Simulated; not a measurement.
Sb (A7 (α-As type)), relaxed and computed with several functionals (plane waves, PAW).

| functional | a (Å) | c (Å) | V (Å³/atom) |
|---|---|---|---|
| PBE | 4.375 | 11.538 | 31.88 |
| PBEsol | 4.322 | 11.066 | 29.83 |
| LDA | 4.294 | 10.970 | 29.20 |
| PBE+D3(BJ) | 4.323 | 11.044 | 29.79 |
| r²SCAN | 4.343 | 11.610 | 31.60 |
| r²SCAN+D4 | 4.329 | 11.401 | 30.84 |

All cells were relaxed under the symmetry of their starts (and spin orders); stability against distortions was not tested throughout. Scalar-relativistic: spin–orbit coupling is off unless named, which matters more the heavier the elements.

Potentials: the earlier of the program's two PAW sets. The files were generated under PBE; for other functionals the program regenerates the frozen cores, and for LDA and PBEsol the local potential too.

The program is a plane-wave DFT code.
